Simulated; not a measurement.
## BiTe under strain: Quadrupolar parameters

The cell is a COD entry, relaxed with PBE at fixed cell and then changed (z stretched by 1 %, ions relaxed).

```xyz
12
Lattice="4.4220 0.0000 0.0000 -2.2110 3.8296 0.0000 0.0000 0.0000 24.2905" Properties=species:S:1:pos:R:3 pbc="T T T"
Bi    0.0000    0.0000    3.0429
Bi    0.0000    0.0000   21.2476
Bi    0.0000    2.5530    7.0753
Bi    2.2110    1.2765   17.2152
Bi    2.2110    1.2765   11.2998
Bi    0.0000    2.5530   12.9907
Te    0.0000    2.5530    1.3258
Te    2.2110    1.2765   22.9647
Te    2.2110    1.2765    5.0713
Te    0.0000    2.5530   19.2192
Te    0.0000    0.0000    8.8118
Te    0.0000    0.0000   15.4787
```

Atoms are numbered from 1 in the order listed; like atoms form one site, named after its first atom.

Level of theory: DFT, PBE, plane waves and PAW, scalar-relativistic, 420 eV cutoff, Γ-centred 11×11×2 k-points, Fermi–Dirac smearing 0.05 eV.

V_zz is the principal component of the electric field gradient with the largest magnitude, η = (V_xx − V_yy)/V_zz and C_Q = eQV_zz/h.

²⁰⁹Bi: I = 9/2, Q = -516.0 mb. Q values from Pyykkö, Mol. Phys. 116, 1328 (2018).

| site | atoms (order as listed) | first shell | V_xx, V_yy, V_zz (10²¹ V/m²) | η | C_Q (MHz) |
| --- | --- | --- | --- | --- | --- |
| Bi1 | 1, 2 | 6 Te at 3.08–3.26 Å | -0.45, -0.45, 0.91 | 0.00 | -11.3 |
| Bi3 | 3, 4 | 6 Te at 3.09–3.25 Å | -1.41, -1.41, 2.81 | 0.00 | -35.1 |
| Bi5 | 5, 6 | 3 Bi at 3.06 Å, 3 Te at 3.56 Å | -3.08, -3.08, 6.16 | 0.00 | -76.9 |
| Te7 | 7, 8 | 3 Bi at 3.08 Å, 3 Te at 3.68 Å | 0.75, 0.75, -1.50 | 0.00 | – |
| Te9 | 9, 10 | 6 Bi at 3.25–3.26 Å | -4.27, -4.27, 8.54 | 0.00 | – |
| Te11 | 11, 12 | 6 Bi at 3.09–3.56 Å | -0.31, -0.31, 0.61 | 0.00 | – |

An axis of threefold or higher order runs through Bi1, Bi3, Bi5, Te7, Te9 and Te11, so V_zz lies along it and η is zero.

Te has no stable isotope with a ground-state quadrupole moment in the table, so no C_Q is given.

Spin–orbit coupling is left out, which by the program's warning shifts gradients at and beside heavy atoms such as Bi by some per cent, and by up to a factor of two. With a gap of 0.14 eV under a smearing of 0.05 eV the band edges are partly filled, so small gradients can hang on the smearing and the k-mesh.

The relaxation (3 steps) took 72 s of wall time (4.1 min of CPU time) and 2.1 GiB at its peak, on 4 threads of Intel Xeon Platinum 8259CL CPU @ 2.50GHz (Skylake/Cascade Lake) (x86_64; 16 cores open to the job, memory cap 8.0 GiB, no GPU), a shared host with a load of 0.5 a core.
